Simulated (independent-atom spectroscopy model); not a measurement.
Simulated: angle-resolved photoelectron peak ratio of a uniform film on a substrate, with effective attenuation lengths from TPP-2M inelastic mean free paths (nominal band gaps) corrected for elastic scattering by the single-scattering albedo, Dirac-Hartree-Slater cross sections, magic-angle geometry in the dipole approximation. Angles are from the surface normal. Film B₄C (2.44 g/cm³) on Al₂O₃ (3.95 g/cm³), photon energy 9251.7 eV, peaks B 1s (film) and Al 1s (substrate).

Attenuation lengths: 15.3 nm for the film peak in the film, 13.3 nm for the substrate peak in the film and 12.7 nm in the substrate.

Question: The model is R = R∞·[1 − exp(−d/(L_f cos θ))]/exp(−d/(L_s cos θ)), with L_f and L_s the lengths of the film and substrate peaks in the film, and R∞ = 0.04509 the ratio of the two bulk signals. How thick is the film?

| emission angle (°) | film/substrate ratio |
| --- | --- |
| 0 | 0.00244 |
| 10 | 0.00247 |
| 20 | 0.00260 |
| 30 | 0.00283 |
| 40 | 0.00321 |
| 45 | 0.00349 |
| 50 | 0.00386 |
| 55 | 0.00436 |

Answer: d = 0.80 nm. At normal emission 1 − exp(−d/L_f) = 0.0509 and exp(−d/L_s) = 0.942, which gives R ≈ 0.00244.
